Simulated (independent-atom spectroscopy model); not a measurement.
## X-ray reflectivity of Ir / LiF / ZrN / Si

Model calculation of the specular X-ray reflectivity by Parratt recursion with Névot-Croce roughness and Henke factors; no beam divergence or background; θ is the grazing angle of incidence, not 2θ. Photon energy 8047.8 eV; layers from the top.

```
layer  density (g/cm³)  thickness (nm)  roughness of its top (nm)
   Ir            21.67            5.23                        0.6
  LiF             2.58            6.23                       0.87
  ZrN                7            3.58                       0.19
   Si             2.33       substrate                        0.8
```

(θ (°), log₁₀ R): (0.100, -0.02), (0.150, -0.02), (0.200, -0.03), (0.250, -0.05), (0.300, -0.07), (0.350, -0.12), (0.400, -0.19), (0.450, -0.20), (0.500, -0.22), (0.550, -0.28), (0.600, -0.40), (0.650, -0.61), (0.700, -0.88), (0.750, -1.12), (0.800, -1.27), (0.850, -1.43), (0.900, -1.71), (0.950, -2.20), (1.000, -3.11), (1.050, -3.32), (1.100, -2.74), (1.150, -2.56), (1.200, -2.53), (1.250, -2.57), (1.300, -2.67), (1.350, -2.84), (1.400, -3.07), (1.450, -3.27), (1.500, -3.33), (1.550, -3.29), (1.600, -3.30), (1.650, -3.45), (1.700, -3.78), (1.750, -4.50), (1.800, -5.49), (1.850, -4.31), (1.900, -3.99), (1.950, -3.92), (2.000, -4.03), (2.050, -4.30), (2.100, -4.85), (2.150, -6.20), (2.200, -5.20), (2.250, -4.72), (2.300, -4.56), (2.350, -4.57), (2.400, -4.72), (2.450, -5.03), (2.500, -5.58), (2.550, -5.93), (2.600, -5.46), (2.650, -5.18), (2.700, -5.09), (2.750, -5.14), (2.800, -5.30), (2.850, -5.57), (2.900, -5.82), (2.950, -5.80), (3.000, -5.63), (3.050, -5.53)

The reflectivity stays below one half from 0.6° on. Away from its ends the grid shows 6 minima deeper than 0.02 in log₁₀ R, and log₁₀ R is -5.5 at 3.05°.
